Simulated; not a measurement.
Method: DFT PBE, scalar-relativistic, plane waves, PAW. No spin polarisation.

A search for MgSnO2 relaxed 23 candidates briefly (structure types from databases with the species swapped, cells proposed by chemical analogy and random cells on Wyckoff sites, of up to 8 atoms; 1 more gave no result) and refined the best few, then tested the leader with random kicks and phonons.

Formation energies are uncorrected and refer to the elements' standard structures at the same level (O₂ as a molecule). The references include grey tin.

Question: Which structure came out lowest?

Answer: Space group I4mm (No. 107), tetragonal, a = 3.873 Å, c = 9.403 Å. Around Mg lie 4 O at 2.04 Å and 5 Sn at 3.03–3.21 Å; Sn has 4 O at 2.20 Å and 5 Mg at 3.03–3.21 Å; around O lie 2 Mg at 2.04 Å and 2 Sn at 2.20 Å. It came from a cell proposed by chemical analogy (P4mm), after a further fall when its atoms were moved at random. Its energy over the elements is −1.830 eV/atom, and it has a gap of 1.82 eV on the mesh. Its phonons show no imaginary mode at Γ, the only point computed. With its atoms moved at random it came back.

```cif
data_structure
_symmetry_space_group_name_H-M 'I4mm'
_symmetry_Int_Tables_number 107
_cell_length_a 3.8734
_cell_length_b 3.8734
_cell_length_c 9.4030
_cell_angle_alpha 90.000
_cell_angle_beta 90.000
_cell_angle_gamma 90.000
_cell_volume 141.07
loop_
_atom_site_label
_atom_site_type_symbol
_atom_site_symmetry_multiplicity
_atom_site_Wyckoff_symbol
_atom_site_fract_x
_atom_site_fract_y
_atom_site_fract_z
_atom_site_occupancy
Mg1 Mg 2 a 0.50000 0.50000 0.07785 1
Sn1 Sn 2 a 0.50000 0.50000 0.40062 1
O1 O 4 b 0.50000 0.00000 0.01059 1
```

It is the lowest that this search found, not a proven ground state; larger cells weren't tried, and a mixture of other phases may lie lower. Kohn–Sham gaps at this level usually fall short of measured ones. The runs of the search kept here took about 140 CPU minutes on Intel(R) Xeon(R) Processor @ 2.70GHz, a shared host. Some types were kept out of the candidates beforehand, so the set may lack a known form.
